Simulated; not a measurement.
GaAs and its competing phases

Level of theory: DFT PBE, scalar-relativistic, plane waves, PAW. All cells share a 420 eV cutoff and Γ-centred k meshes spaced at most about 0.3 Å⁻¹ (about 0.25 or finer for metals, 2π included). No spin polarisation.

Energies over the elements count from the elements' standard structures at the same level, with no fitted energy shifts.

These are static total energies at zero pressure. The reference form of As is held partly by dispersion forces, which this level lacks.

The competitors are the elements and 2 reference phases of this chemical system (from databases or known types: Ga3As, GaAs), relaxed at the same level; other known phases may be missing.

The candidate was reached from: random cell.

```xyz
2
Lattice="2.8597 0.0000 0.0000 -1.4299 2.4766 0.0000 0.0000 0.0000 5.4173" Properties=species:S:1:pos:R:3 pbc="T T T"
Ga    0.0000    0.0000    2.7087
As    0.0000    0.0000    0.0000
```

Question: Where does it stand against these competitors?

Answer: Not the lowest form: another structure of the same formula lies lower. Its formation energy is 0.091 eV/atom. The lowest competing phase at this composition is this:

```csv
phase,space group,source,share of atoms,ΔE_f (eV/atom)
GaAs,F-43m (No. 216),COD,1.0000,-0.352
```

The candidate lies 0.44 eV/atom above this phase. The candidate matches no cell in the subsets of the Crystallography Open Database and the Materials Project at hand. A phase this far over the hull is unlikely to be made.
